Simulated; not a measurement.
MgF2 (rutile), relaxed with HSE06 (plane waves, PAW): a = b = 4.6421 Å, c = 3.0560 Å, α = β = γ = 90.00°.

- gap (eV): 9.39
- B₀ by P(V) fit (GPa): 99.2

Question: The same phase is relaxed and computed with PBEsol in the same code. What are the cell and these values now?

Answer: a = b = 4.640 Å, c = 3.063 Å, α = β = γ = 90.00°.

* **gap (eV)**: 6.89
* **B₀ by P(V) fit (GPa)**: 97.0

All cells were relaxed under the symmetry of their starts (and spin orders); stability against distortions was not tested throughout.

Potentials: the earlier of the program's two PAW sets. The files were generated under PBE; for other functionals the program regenerates the frozen cores, and for LDA and PBEsol the local potential too.

The program is a plane-wave DFT code.
